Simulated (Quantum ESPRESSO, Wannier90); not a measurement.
# Wannierisation of HgO (Pnma)

Materials Project entry mp-1224; symmetrised, unrelaxed at this level. COD (Crystallography Open Database) has the formula in 2 space groups, this one among them (matched by group alone). Method: PBEsol plane waves in Quantum ESPRESSO 7.5 (PseudoDojo norm-conserving files, 68 Ry, no spin polarisation, no spin-orbit coupling), Bloch states on a 4×4×6 mesh through Γ, Wannier90 4.0.1. Density: 6×6×8 mesh, cold smearing 0.01 Ry. The cell is built of weakly bound layers, chains or molecules. Database cells relaxed without dispersion often hold them too far apart, which can enlarge gaps and weakens couplings between them; spacing and stacking were not compared with the measured crystal. Spin-orbit coupling is left out although heavy elements are present.

```
begin unit_cell_cart
ang
    6.6960600000    0.0000000000    0.0000000000
    0.0000000000    5.5642100000    0.0000000000
    0.0000000000    0.0000000000    3.5850900000
end unit_cell_cart
mp_grid = 4 4 6
```

Task: Which shells of neighbouring k-points and which b-vectors and weights does Wannier90 pick for this cell and mesh?

Result: 
```
 *---------------------------------- K-MESH ----------------------------------*
 +----------------------------------------------------------------------------+
 |                    Distance to Nearest-Neighbour Shells                    |
 |                    ------------------------------------                    |
 |          Shell             Distance (Ang^-1)          Multiplicity         |
 |          -----             -----------------          ------------         |
 |             1                   0.234585                      2            |
 |             2                   0.282304                      2            |
 |             3                   0.292098                      2            |
 |             4                   0.367050                      4            |
 |             5                   0.374635                      4            |
 |             6                   0.406222                      4            |
 |             7                   0.469091                      8            |
 |             8                   0.469170                      2            |
       ... (lines left out)
 +----------------------------------------------------------------------------+
 | The b-vectors are chosen automatically                                     |
 | The following shells are used:                       1,  2,  3             |
 +----------------------------------------------------------------------------+
 |                        Shell   # Nearest-Neighbours                        |
 |                        -----   --------------------                        |
 |                          1               2                                 |
 |                          2               2                                 |
 |                          3               2                                 |
 +----------------------------------------------------------------------------+
 | Completeness relation is fully satisfied [Eq. (B1), PRB 56, 12847 (1997)]  |
 +----------------------------------------------------------------------------+
 |                  b_k Vectors (Ang^-1) and Weights (Ang^2)                  |
 |                  ----------------------------------------                  |
 |            No.         b_k(x)      b_k(y)      b_k(z)        w_b           |
 |            ---        --------------------------------     --------        |
 |             1         0.234585    0.000000    0.000000     9.085920        |
 |             2        -0.234585    0.000000    0.000000     9.085920        |
 |             3         0.000000    0.282304    0.000000     6.273895        |
 |             4         0.000000   -0.282304    0.000000     6.273895        |
 |             5         0.000000    0.000000    0.292098     5.860206        |
 |             6         0.000000    0.000000   -0.292098     5.860206        |
```
